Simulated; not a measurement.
## Absorbers for cryogenic calorimeters

A short materials screen. A cold calorimeter or bolometer resolves small energies when its absorber holds little heat, and in an insulator that falls as (T/Θ)³.

diamond serves as the reference. A cube of 10 mm edge at 0.3 K; all rows have a gap at this level.

Levels of theory: Debye temperature: PBE, elastic tensor, Hill average; volume per atom, density: PBE, relaxed cell.

Model: C per volume = 1944 J/(K·mol)(T/Θ)³/(0.6022 V) = 3228 (T/Θ)³/V; thermodynamic noise = √(k_B T² C_total); relative noise = noise/noise_ref.

```csv
crystal,Debye temperature (K),V (Å³/atom),density (g/cm³),C (J/K per cm³),noise (eV),noise (relative)
"diamond, reference",2210,5.69,3.50,1.419e-9,262.1,1.00
ZnTe (zinc blende),219,29.49,5.43,2.814e-7,3691,14.1
MgS (rock salt),560,17.88,2.62,2.776e-8,1159,4.4
K2S (anti-fluorite),238,34.63,1.76,1.867e-7,3007,11.5
CdS (zinc blende),220,26.02,4.61,3.146e-7,3900,14.9
ZnS (wurtzite),349,20.18,4.01,1.016e-7,2218,8.5
CdF2 (fluorite),293,13.72,6.07,2.525e-7,3500,13.4
```

Runs started from generated or typed cells of the structure named: diamond; ZnTe; MgS; CdS; ZnS. Of the phases: diamond is metastable against graphite at zero pressure. Spin–orbit coupling is left out unless named.

Worked for MgS:

- C = 3228 × (0.3/560)³/17.88 = 2.776e-8 J/K per cm³
- noise: 0.3 × √(1.3806×10⁻²³ × 2.776e-8 × 1.00)/1.602×10⁻¹⁹ = 1159 eV
- relative noise: 1159/262.1 = 4.4

Ranking by relative noise, lowest first: diamond (1.00 ± 0.092), MgS (4.4 ± 0.41), ZnS (8.5 ± 0.78), K2S (11.5 ± 1.1), CdF2 (13.4 ± 1.2) ≈ ZnTe (14.1 ± 1.3) ≈ CdS (14.9 ± 1.4). The ± follows from allowances picked for this note (Debye temperature 6 %, volume per atom 4 %), carried to first order and added in quadrature, each row's own inputs moving alone; ≈ joins neighbours closer than their two ± added in quadrature. On this figure 0 of 6 candidates do clearly better than the reference.

Pareto front for low relative noise and high density: diamond (1.00, 3.50); ZnS (8.5, 4.01); CdF2 (13.4, 6.07). The reference is on the front.

The usual expectation is that Debye temperature falls with density (dense absorbers stop radiation well, but heavy atoms slow sound and lower Θ). These rows show that weakly (rank correlation −0.43 over 7 rows); without K2S it is −0.77.

Θ comes from averaged elastic constants. Free carriers, two-level defects, nuclear spins and metal films add heat capacity that the Debye law lacks. Where several phases of a formula are at hand, those over 0.1 eV/atom above the lowest were not drawn (by r²SCAN where it compared them, else by the largest value; a layered or molecular lowest phase counts only with a dispersion term); other phases could lie lower still. The rows are a sample and no shortlist: familiar crystals first, some related and some not, whatever their agreement with measurement; tables with many equal figures were not kept. Limits of the draw: gap over 1 eV but for Si, Ge and GaAs, no magnets; for moduli and speeds, an anisotropy index under 2.5, no layered crystals; no unfamiliar magnets, and cubic perovskites only if shown or known to be stable. As a rule kept out of such tables: 4f compounds, open-shell compounds run without a Hubbard term, cells found unstable in the tests at hand, cells close to a higher symmetry, and runs set to a pressure or over 12 % in volume from the crystal's fullest run.
